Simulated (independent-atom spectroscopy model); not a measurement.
**X-ray reflectivity of Sn / Al₂O₃**

Model calculation of the specular X-ray reflectivity by Parratt recursion with Névot-Croce roughness and Henke factors; no beam divergence or background; θ is the grazing angle of incidence, not 2θ. Photon energy 10000 eV; layers from the top.

```
layer  density (g/cm³)  thickness (nm)  roughness of its top (nm)
   Sn             6.26            39.5                       0.51
Al₂O₃             3.95       substrate                       0.39
```

(θ (°), log₁₀ R): (0.070, -0.02), (0.090, -0.02), (0.110, -0.03), (0.130, -0.04), (0.150, -0.04), (0.170, -0.05), (0.190, -0.07), (0.210, -0.08), (0.230, -0.11), (0.250, -0.16), (0.270, -0.35), (0.290, -0.72), (0.310, -0.94), (0.330, -1.27), (0.350, -1.23), (0.370, -1.54), (0.390, -1.75), (0.410, -1.63), (0.430, -1.81), (0.450, -2.16), (0.470, -2.05), (0.490, -2.01), (0.510, -2.29), (0.530, -2.53), (0.550, -2.35), (0.570, -2.35), (0.590, -2.64), (0.610, -2.85), (0.630, -2.64), (0.650, -2.63), (0.670, -2.90), (0.690, -3.14), (0.710, -2.93), (0.730, -2.87), (0.750, -3.10), (0.770, -3.41), (0.790, -3.23), (0.810, -3.10), (0.830, -3.27), (0.850, -3.62), (0.870, -3.54), (0.890, -3.34), (0.910, -3.42), (0.930, -3.77), (0.950, -3.85), (0.970, -3.59), (0.990, -3.58), (1.010, -3.86), (1.030, -4.14), (1.050, -3.87)

The reflectivity stays below one half from 0.27° on. Away from its ends the grid shows 10 minima deeper than 0.02 in log₁₀ R, and log₁₀ R is -3.9 at 1.05°.
